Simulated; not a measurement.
Starting cell, Ag$_{2}$S (anti-fluorite):

```yaml
crystal:
  lattice:
    - [0.00000, 3.04486, 3.04486]
    - [3.04486, 0.00000, 3.04486]
    - [3.04486, 3.04486, 0.00000]
  atoms:
    - { symbol: S, position: [0.00000, 0.00000, 0.00000] }
    - { symbol: Ag, position: [0.25000, 0.25000, 0.25000] }
    - { symbol: Ag, position: [0.75000, 0.75000, 0.75000] }
```

In each cell atom 3 (Ag, nearest neighbour S at 2.637 Å; its periodic images, 4.3 Å or more away, move with it) moves by s·(0.577, 0.577, 0.577) (along Cartesian [111]), the rest being held.

Level of theory: PBEsol (plane waves to 420 eV, PAW, scalar-relativistic). k mesh 11×11×11 (Γ-centred), Fermi-Dirac smearing 0.05 eV. The energy includes the smearing's −TS. Left out: 1 of 11 points, with atoms too close for the PAW data. With partly filled bands, energies and forces of such displacements shift with the k mesh and the smearing. Ag2S was placed on the fluorite prototype; in this space group it isn't among the measured cells at hand, so whether it has been observed is unchecked; the measured ambient cells at hand have space group No. 14. Ag2S was relaxed with its symmetry unable to fall. At this level the bands of Ag2S touch or barely overlap. The zero of ΔE is the undisplaced structure. The last digit holds for this mesh only.

| s (Å) | ΔE (meV/cell) |
|---|---|
| -0.790 | withheld |
| -0.632 | 158.9 |
| -0.474 | 94.8 |
| -0.316 | 46.6 |
| -0.158 | 13.6 |
| 0.000 | 0.0 |
| 0.158 | 24.3 |
| 0.316 | 143.2 |
| 0.474 | 475.4 |
| 0.632 | 1237.7 |

**Question.** Fit a polynomial form (powers 2, 3, 4) to the given rows and predict ΔE at s = -0.790.

**Answer.** Least squares on the 9 given rows: ΔE = (666.0)·s² + (2077)·s³ + (2708)·s⁴, in meV/cell with s in Å; root-mean-square residual 18.20 meV/cell. At -0.790 the fit gives 446.4 meV/cell; the calculation gives 239.7 meV/cell, so the extrapolation is off by 206.7 (+86.2 %). The quadratic term alone would give 415.7 meV/cell.

(A displaced cell: forces are minus the slopes of the energy, force constants its curvatures, and phonons follow from these.)
